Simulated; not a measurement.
InS:
```
InS
1.0
    4.87651     0.00000     0.00000
    0.00000    10.68782     0.00000
    0.00000     0.00000     4.00012
In S
4 4
Cartesian
  1.84676   6.63193   2.00006
  3.02975   4.05588   2.00006
  4.28501   9.39979   0.00000
  0.59150   1.28802   0.00000
  2.70377   9.02808   2.00006
  2.17274   1.65973   2.00006
  0.26551   7.00364   0.00000
  4.61100   3.68418   0.00000
```

Relaxed with PBE. Special points in fractions of this cell's reciprocal vectors: Γ (0.000, 0.000, 0.000); X (0.500, 0.000, 0.000); S (0.500, 0.500, 0.000); Y (0.000, 0.500, 0.000); Z (0.000, 0.000, 0.500); U (0.500, 0.000, 0.500); R (0.500, 0.500, 0.500); T (0.000, 0.500, 0.500).

Task: List the band energies nearest the valence-band maximum at these points for DFT-PBE with PAW potentials.

Result: In eV from the valence-band maximum; about four levels below and three above (degenerate sets whole), none deeper than 8.9 eV; points with the same levels are listed once.

```json
[
 {"k": "Γ", "below": "-1.23 -0.85 -0.73 -0.34", "above": "1.63 2.75 3.44"},
 {"k": "X", "below": "-0.63 -0.63 -0.41 -0.41", "above": "2.05 2.05 3.43 3.43"},
 {"k": "S", "below": "-1.12 -1.12 -0.32 -0.32", "above": "2.12 2.12 3.21 3.21"},
 {"k": "Y", "below": "-1.01 -1.01 -0.42 -0.42", "above": "1.79 1.79 3.59 3.59"},
 {"k": "Z", "below": "-0.98 -0.98 -0.94 -0.94", "above": "2.38 2.38 2.83 2.83"},
 {"k": "U", "below": "-1.88 -1.88 -1.11 -1.11", "above": "2.58 2.58 4.06 4.06"},
 {"k": "R", "below": "-2.01 -2.01 -0.46 -0.46", "above": "1.96 1.96 3.89 3.89"},
 {"k": "T", "below": "-1.12 -1.12 -0.70 -0.70", "above": "2.49 2.49 2.76 2.76"}
]
```

Space group Pnnm. The workflow started from a Materials Project entry (that database holds measured and hypothetical structures alike); the Crystallography Open Database files this formula in space group No. 58, but the cells were not matched. Whether it is the stable phase at ambient conditions was not checked. The cell was relaxed with PBE under the symmetry of its start; its stability against distortions is not shown here. Scalar-relativistic: spin–orbit coupling is off unless named, which matters more the heavier the elements.

Potentials: the later of the program's two PAW sets.
